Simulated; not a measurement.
Be₂B (fluorite or antifluorite type, Fm-3m) at seven volumes, PBE in a plane-wave PAW code, scaled uniformly. One row is withheld.

```tsv
V (Å³/atom)	P (GPa)
7.231	16.16
7.469	10.04
7.708	4.68
7.946	0.00
8.184	-4.11
8.423	?
8.661	-10.89
```

Task: Fit the shown pressures and predict the withheld one.

Result: P = (3/2)B₀(x^(7/2) − x^(5/2))[1 + (3/4)(B′ − 4)(x − 1)] with x = (V₀/V)^(2/3). Least squares on the six rows gives V₀ = 7.946 Å³/atom, B₀ = 146 GPa, B′ = 3.38. At V = 8.423, x = 0.9619 and P = -7.71 GPa. The run itself gave -7.72 GPa.

The workflow started from an entry of the Crystallography Open Database (COD). Whether it is the stable phase at ambient conditions was not checked. The PBE relaxation kept the symmetry of its start; whether a distortion lowers the energy is not shown.

Potentials: the later of the program's two PAW sets.
